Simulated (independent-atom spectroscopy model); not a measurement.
Computed as the mass-weighted sum of elemental attenuation coefficients from the Elam tables. Densities come from database cells, mostly DFT-relaxed, and some compounds are hypothetical. Photon energy 511 keV.

Q: Order these materials by narrow-beam half-value layer (mm), smallest first.
A. ThRe₂ (16.936 g/cm³)
B. YThFe₁₄B (8.04 g/cm³)
C. PaH₃ (10.276 g/cm³)
D. GdTh₃ (10.096 g/cm³)
E. ThFe₅P₃ (8.681 g/cm³)
F. ThSiGe (8.44 g/cm³)

A: A (2.65), C (3.55), D (4.04), F (5.38), E (6.56), B (8.28).
